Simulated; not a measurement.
In r²SCAN (plane waves, PAW), BN in the hexagonal phase (P6_3mc; B on 2a, B on 2b, N on 2a, N on 2b) relaxes to a = 2.548 Å, c = 8.375 Å. B on 2a has 4 nearest neighbours from 1.56 Å (tetrahedral); B on 2b has 4 nearest neighbours from 1.56 Å (tetrahedral); N on 2a has 4 nearest neighbours from 1.56 Å (tetrahedral); N on 2b has 4 nearest neighbours from 1.56 Å (tetrahedral). Its formation energy from the elements is -1.30 eV/atom, with no fitted shifts.

The Kohn–Sham gap is 6.08 eV (indirect). The valence maximum lies at Γ and the conduction minimum at M (3 equivalent valleys). HSE06 on the same cell gives 6.91 eV. The electron mass is 0.35, 0.48, 0.77 mₑ (principal values).

An equation-of-state fit gives a bulk modulus of 3920 kbar. The relaxed-ion elastic constants in GPa are C11 = 967, C12 = 138, C13 = 69.5, C33 = 1040, C44 = 361. The elastic constants imply a Debye temperature near 1940 K. Perturbation theory gives ε∞ = 4.44 (xx = yy), 4.53 (zz). Letting the ions move raises it to ε0 = 6.80 (xx = yy), 7.10 (zz). Born charges are B +1.95 to +1.98, N -1.97 to -1.96 e. The phonon dispersion is stable (no imaginary branch). Without the LO–TO term the highest mode at Γ lies at 1262 cm⁻¹. Bader charges are B +2.25 to +2.26, N -2.26 to -2.25 e.

The cell is a constructed one: a structure type filled with these elements. Its sites differ from those of the usual phase in this space group: another stacking or structure type. The r²SCAN relaxation kept the symmetry of its start. The references are the lowest solids computed at this level, not always the standard phases (solids in place of the gases).

Potentials: the later of the program's two PAW sets.
